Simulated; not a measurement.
# Equation of state of RbMnF3 under PBEsol

```
Rb Mn F
1.0
     4.23247    0.00000    0.00000
     0.00000    4.23247    0.00000
     0.00000    0.00000    4.23247
Rb Mn F
1 1 3
Direct
  0.00000 0.00000 0.00000
  0.50000 0.50000 0.50000
  0.00000 0.50000 0.50000
  0.50000 0.50000 0.00000
  0.50000 0.00000 0.50000
```

The cell is a database's computed one, not the measured one.

The cell was scaled at fixed shape and fractions and run with an electronic-structure code, built-in PAW, cutoff 420 eV; PBEsol, k mesh 6 × 6 × 6 on the cell of 5 atoms, fermi-dirac occupations of 0.05 eV, collinear spin, ferromagnetic start, no spin-orbit coupling. The potentials were made for PBE. Energies are those that the program minimises, any entropy of the smearing included. The magnetic state is the one that the start led to, which needn't be the lowest.

```csv
V (Å³/atom),energy over the lowest row (meV/atom)
14.2541,10.077
14.5574,3.594
14.8607,0.417
15.1639,0.000
15.4672,2.130
15.7705,?
16.0738,12.908
```

Q: Fit the third-order Birch-Murnaghan form, give V0, B0 and B′, and predict the energy left open.

A: With y = (V0/V)^(2/3), E = E0 + (9 V0 B0/16) [(y - 1)³ B′ + (y - 1)² (6 - 4y)]. Least squares through the rows shown give V0 = 15.0550 Å³/atom, E0 = -0.167 meV, B0 = 69.12 GPa (1 eV/Å³ = 160.218 GPa) and B′ = 4.90, with a largest miss of 0.029 meV. At V = 15.7705 the form with these constants gives 6.528 meV; the run gave 6.517 meV an atom.

Time and hardware: a run of the PBEsol equation of state behind this (5 atoms in its input) needed 33 s of wall time on one thread of Intel Xeon at 2.3 GHz. The host was shared, so the time is rough. The program was a development build.
